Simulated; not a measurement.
Input:

Input:
```yaml
crystal:
  lattice:
    - [4.0089404699, 0.0, 0.0]
    - [0.0, 4.0089404699, 0.0]
    - [0.0, 0.0, 4.3664457428]
  atoms:
    - { symbol: Zr, position: [0.5, 0.5, 0.5788002065] }
    - { symbol: Ge, position: [0.0, 0.0, 0.1996609735] }
    - { symbol: O, position: [0.0, 0.5, 0.4494008312] }
    - { symbol: O, position: [0.5, 0.0, 0.4494008312] }
    - { symbol: O, position: [0.5, 0.5, 0.0129371576] }
kpoints:
  mp_grid: { grid: [7, 7, 6] }
hamiltonian:
  xc: r2scan
  pseudopotentials: { kind: paw }
scf:
  occupations: { method: gaussian, width: 0.01 }
relax:
  f_tol: 0.002
  max_steps: 60
  cell: { stress_tol: 0.015 }
output: { eigenvalues: true }
```

Output (shortened):

```
Pseudopotential: Zr, paw, valence charge 12
Pseudopotential: Ge, paw, valence charge 14
Pseudopotential: O, paw, valence charge 6
Functional definition: r2SCAN
Crystal: 5 atoms, lattice volume = 70.176 Å³
Basis set: ecut = 500 eV, 1783 PW (Γ), exchange–correlation on 120×120×128 points (64 copies of the dense FFT grid, shifted against one another)
Bands: 27, of which v1, the nominal top of the filled ones, is band 22 counted from 1 (21 counted from 0)
Symmetry: 8 space group operations
Space group: P4mm (ITA 99), of the structure as read, at distance tolerance 4.1e-5 Å
k-points: 40 of 294 (time reversal used)
SCF iter   1: F=—  HF=-10207.704217 eV  |F-HF|=—  |Δ(HF+E_count)|=         —  Δρ=1.17e-2  dr2=1.11e-1  dr2_τ=2.32e-1  ethr=1.77e-3  ⟨swp⟩=6.3  Hψ=4362  notcnv=0
preconditioner: auto → Resta (q_TF=auto, 2.524 Å⁻¹)
SCF iter   2: F=—  HF=-10207.768795 eV  |F-HF|=—  |Δ(HF+E_count)|=   6.46e-2  Δρ=6.05e-3  dr2=1.06e-2  dr2_τ=5.05e-3  ethr=2.53e-4  ⟨swp⟩=2.0  Hψ=2067  notcnv=0  defer=40
SCF iter   3: F=—  HF=-10207.768714 eV  |F-HF|=—  |Δ(HF+E_count)|=   8.09e-5  Δρ=2.72e-3  dr2=3.39e-3  dr2_τ=3.48e-4  ethr=2.40e-5  ⟨swp⟩=2.2  Hψ=1724  notcnv=0  defer=40
SCF iter   4: F=—  HF=-10207.768736 eV  |F-HF|=—  |Δ(HF+E_count)|=   2.16e-5  Δρ=9.89e-4  dr2=5.48e-4  dr2_τ=1.05e-4  ethr=7.71e-6  ⟨swp⟩=2.2  Hψ=1762  notcnv=0  defer=40
SCF iter   5: F=—  HF=-10207.768683 eV  |F-HF|=—  |Δ(HF+E_count)|=   5.31e-5  Δρ=2.33e-4  dr2=2.99e-5  dr2_τ=3.75e-6  ethr=1.25e-6  ⟨swp⟩=2.1  Hψ=1616  notcnv=0  defer=40
SCF iter   6: F=—  HF=-10207.768692 eV  |F-HF|=—  |Δ(HF+E_count)|=   9.96e-6  Δρ=8.49e-5  dr2=5.29e-6  dr2_τ=4.06e-7  ethr=6.80e-8  ⟨swp⟩=2.0  Hψ=1601  notcnv=0  defer=40
SCF iter   7: F=—  HF=-10207.768693 eV  |F-HF|=—  |Δ(HF+E_count)|=   6.80e-7  Δρ=2.08e-5  dr2=3.26e-7  dr2_τ=1.57e-8  ethr=1.20e-8  ⟨swp⟩=2.0  Hψ=1758  notcnv=0  defer=40
SCF iter   8: F=—  HF=-10207.768693 eV  |F-HF|=—  |Δ(HF+E_count)|=   2.06e-8  Δρ=1.18e-5  dr2=1.06e-7  dr2_τ=4.72e-9  ethr=2.27e-10  ⟨swp⟩=8.1  Hψ=4698  notcnv=0
SCF iter   9: F=-10207.768693 eV  HF=-10207.768693 eV  |F-HF|=7.42e-10  |Δ(HF+E_count)|=   4.96e-9  Δρ=2.17e-6  dr2=2.51e-9  dr2_τ=2.06e-10  ethr=2.27e-10  ⟨swp⟩=4.0  Hψ=3422  notcnv=0
SCF 1 converged in 9 iterations: F = -10207.768693 eV  dr2 = 2.51e-9
relax step   1: F+E_penalty+E_count = -10207.76869319 eV  Δ(F+E_penalty+E_count) = +0.000e0 eV  max|allowed force component| = 8.123e-4 eV/Å  Δτ_max = 0.0000 Å  P = +0.016 GPa  Ω = 70.176 Å³  (9 SCF iters, dr2 threshold 1.00e-7 eV, accepted)
Crystal: 5 atoms, lattice volume = 70.187 Å³
iter 1 solved again at ethr=9.60e-10 eV; its pass at ethr=3.10e-3 eV (dr2=4.22e-7 eV) is discarded
SCF iter   1: F=—  HF=-10207.768687 eV  |F-HF|=—  |Δ(HF+E_count)|=         —  Δρ=2.68e-5  dr2=3.59e-7  dr2_τ=2.02e-6  ethr=9.60e-10  ⟨swp⟩=2.0  Hψ=6008  notcnv=0
preconditioner: auto → Resta (q_TF=auto, 2.524 Å⁻¹)
SCF iter   2: F=—  HF=-10207.768688 eV  |F-HF|=—  |Δ(HF+E_count)|=   9.48e-7  Δρ=1.21e-5  dr2=6.07e-8  dr2_τ=4.46e-9  ethr=8.17e-10  ⟨swp⟩=2.0  Hψ=1960  notcnv=0
SCF iter   3: F=—  HF=-10207.768688 eV  |F-HF|=—  |Δ(HF+E_count)|=  6.18e-11  Δρ=3.21e-6  dr2=4.46e-9  dr2_τ=4.60e-10  ethr=1.38e-10  ⟨swp⟩=2.2  Hψ=1543  notcnv=0
SCF iter   4: F=-10207.768688 eV  HF=-10207.768688 eV  |F-HF|=5.46e-11  |Δ(HF+E_count)|=   2.30e-9  Δρ=8.55e-7  dr2=4.53e-10  dr2_τ=5.43e-11  ethr=2.52e-12  ⟨swp⟩=4.1  Hψ=3883  notcnv=0
SCF 2 converged in 4 iterations: F = -10207.768688 eV  dr2 = 4.53e-10
relax step   2: F+E_penalty+E_count = -10207.76868758 eV  Δ(F+E_penalty+E_count) = +5.611e-6 eV  max|allowed force component| = 7.144e-4 eV/Å  Δτ_max = 0.0002 Å  P = -0.002 GPa  Ω = 70.187 Å³  energy of the carried Pulay correction = -6.222e-6 eV  (4 SCF …
Crystal: 5 atoms, lattice volume = 70.187 Å³
iter 1 solved again at ethr=5.62e-8 eV; its pass at ethr=3.10e-3 eV (dr2=2.47e-5 eV) is discarded
SCF iter   1: F=—  HF=-10207.768696 eV  |F-HF|=—  |Δ(HF+E_count)|=         —  Δρ=1.47e-6  dr2=1.08e-9  dr2_τ=3.56e-10  ethr=5.62e-8  ⟨swp⟩=3.2  Hψ=7546  notcnv=0
preconditioner: auto → Resta (q_TF=auto, 2.524 Å⁻¹)
SCF iter   2: F=—  HF=-10207.768695 eV  |F-HF|=—  |Δ(HF+E_count)|=   4.96e-7  Δρ=1.06e-6  dr2=5.86e-10  dr2_τ=1.31e-10  ethr=2.46e-12  ⟨swp⟩=3.8  Hψ=2579  notcnv=0
SCF iter   3: F=—  HF=-10207.768695 eV  |F-HF|=—  |Δ(HF+E_count)|=  5.09e-11  Δρ=5.32e-7  dr2=1.02e-10  dr2_τ=1.81e-11  ethr=1.33e-12  ⟨swp⟩=2.0  Hψ=1516  notcnv=0
SCF iter   4: F=—  HF=-10207.768695 eV  |F-HF|=—  |Δ(HF+E_count)|=  6.00e-11  Δρ=1.41e-7  dr2=1.30e-11  dr2_τ=3.18e-12  ethr=1.00e-12  ⟨swp⟩=1.0  Hψ=1080  notcnv=0
SCF iter   5: F=—  HF=-10207.768695 eV  |F-HF|=—  |Δ(HF+E_count)|=    0.00e0  Δρ=1.23e-7  dr2=7.31e-12  dr2_τ=1.07e-12  ethr=1.00e-12  ⟨swp⟩=5.4  Hψ=4354  notcnv=0
SCF iter   6: F=-10207.768695 eV  HF=-10207.768695 eV  |F-HF|=3.64e-12  |Δ(HF+E_count)|=  3.64e-12  Δρ=7.43e-8  dr2=2.34e-12  dr2_τ=3.04e-13  ethr=1.00e-12  ⟨swp⟩=5.0  Hψ=4073  notcnv=0
SCF 3 converged in 6 iterations: F = -10207.768695 eV  dr2 = 2.34e-12
relax step   3: F+E_penalty+E_count = -10207.76869529 eV  Δ(F+E_penalty+E_count) = -7.713e-6 eV  max|allowed force component| = 7.038e-4 eV/Å  Δτ_max = 0.0000 Å  P = -0.002 GPa  Ω = 70.187 Å³  stress off target by 9.49e-3 GPa  SCF on the basis re-selected at …
basis re-selected at this cell: Δ(F+E_penalty+E_count) = -7.713e-6 eV, ΔP =  0.000 GPa vs the last step
the relaxation is at rest under the 8 symmetry operations that the run kept from its start: a minimum is not shown …
SCF converged after 6 iterations
Stability not checked: this state was not tested for a lower state beside it, because too few of the mixer's solves of this state at the end of the SCF gave a …
Free energy (F): -10207.768695 eV
Harris-Foulkes:  -10207.768695 eV  (|F-HF|=3.64e-12)
Internal energy: -10207.768695 eV  (E = F + TS)
E sigma→0 (E₀):  -10207.768695 eV
Fermi energy:    8.655838 eV
--- Per-component energies (eV) ---
  E_band       = -328.838986
  E_kinetic    = 971.773531
  E_local      = -4190.582912  (includes V_loc(G=0)·N_el)
  E_nonlocal   = 631.027516
  E_hartree    = 1660.465098
  E_xc         = -445.969677
  E_vxc        = -597.568571  (∫ρ·V_xc dr)
  E_paw        = -5476.165167  (= ΣΔE_a)
  E_vpaw       = -501.375478  (= ΣTr[D̂ρ^β])
  E_aug_tail   = 0.003174  (compensation charges beyond the density's cutoff)
  E_vtau       = 36.953538  (kinetic-family band-sum trace: ∫τ·v_τ [+ j·A + Jᵃ·Aᵃ] dr)
  E_ewald      = -3356.973929
  E_core_change = -1.346330  (= ΣΔE_core)
  E_smearing   =  0.000000  (= −TS)
  E_closure    = 0.000000  (closes the sum)
  Σ components = -10207.768695   (vs F -10207.768695, Δ=0.00e0)
  [band-id]    e_kinetic+e_local+e_nonlocal+2·e_hartree+e_vxc+e_vpaw+e_augmentation_tail+e_vtau = -328.839007   (vs E_band -328.838986, Δ=-2.12e-5)
--- Forces (eV/Å), atoms counted from 1 ---
  atom   1  Zr     0.00000000     0.00000000     0.00073258
  atom   2  Ge     0.00000000     0.00000000    -0.00032569
  atom   3  O      0.00000000     0.00000000     0.00013342
  atom   4  O      0.00000000     0.00000000     0.00013342
  atom   5  O      0.00000000     0.00000000    -0.00052983
  max |Σ_I F_I| component: 1.44e-4 eV/Å
--- Stress (GPa, compression-positive) ---
        0.001729       0.000000       0.000000
        0.000000       0.001729       0.000000
        0.000000       0.000000      -0.009491
  P = ⅓ Tr σ = -0.0020 GPa (-0.020 kbar)
--- Band table (eV; the first three rows and the last of 40) ---
  k-point 0: bands = ["-41.1607", "-18.7861", "-18.6669", "-18.6669", "-16.9297", "-16.9109", "-16.9109", "-16.9103", "-16.9031", "-11.3299", "-10.6119", "-8.7681", "1.7556", "3.3338", "3.3338", "5.2270", "5.2411", "5.4961", "5.4961", "6.6086", "6.6086", …
  k-point 1: bands = ["-41.1603", "-18.8248", "-18.6660", "-18.6660", "-16.9296", "-16.9108", "-16.9108", "-16.9098", "-16.9031", "-11.2945", "-10.6102", "-8.6336", "1.5759", "3.2888", "3.2888", "5.1804", "5.3354", "5.4098", "5.4098", "6.6269", "6.7326", …
  k-point 2: bands = ["-41.1594", "-18.9002", "-18.6644", "-18.6644", "-16.9294", "-16.9108", "-16.9108", "-16.9089", "-16.9030", "-11.2302", "-10.6069", "-8.3443", "1.2379", "3.1966", "3.1966", "5.0024", "5.0895", "5.2948", "5.2948", "6.5377", "6.9240", …
  k-point 39: bands = ["-41.1469", "-19.0286", "-19.0239", "-18.8704", "-16.9144", "-16.9139", "-16.9048", "-16.9038", "-16.9030", "-9.9404", "-9.9060", "-8.1198", "-0.6003", "3.1632", "3.2184", "3.5123", "3.9697", "4.7781", "5.2440", "6.1055", "7.1531", …
--- Relaxed structure (2 steps of the walk, 2 accepted, 1 SCFs on fresh bases) ---
  F+E_penalty+E_count = -10207.76869529 eV   max|allowed force component| = 7.038e-4 eV/Å   (the final SCF, on the basis selected at the relaxed cell)
  cell:  # Å, volume = 70.1868 Å³
    - [4.009217568279407, 0.0, 0.0]
    - [0.0, 4.009217568279407, 0.0]
    - [0.0, 0.0, 4.366526180106348]
  atoms:
    - { symbol: Zr, position: [0.5, 0.5, 0.5787783966769852] }
    - { symbol: Ge, position: [0.0, 0.0, 0.19970381583008445] }
    - { symbol: O, position: [0.0, 0.5, 0.44940463255838153] }
    - { symbol: O, position: [0.5, 0.0, 0.44940463255838153] }
    - { symbol: O, position: [0.5, 0.5, 0.012908522376167214] }
```

Cost: around 60 core-seconds (rough) on shared cores.

The start of the workflow was typed in or built on a structure type; neither database checked (COD, Materials Project) lists it. Whether it is the stable phase at ambient conditions was not checked. Symmetry was held in the r²SCAN relaxation; its stability against distortions is not shown here. No spin polarisation was allowed. Scalar-relativistic: spin–orbit coupling is off unless named, which matters more the heavier the elements.

Potentials: the later of the program's two PAW sets.

The program is a plane-wave DFT code.
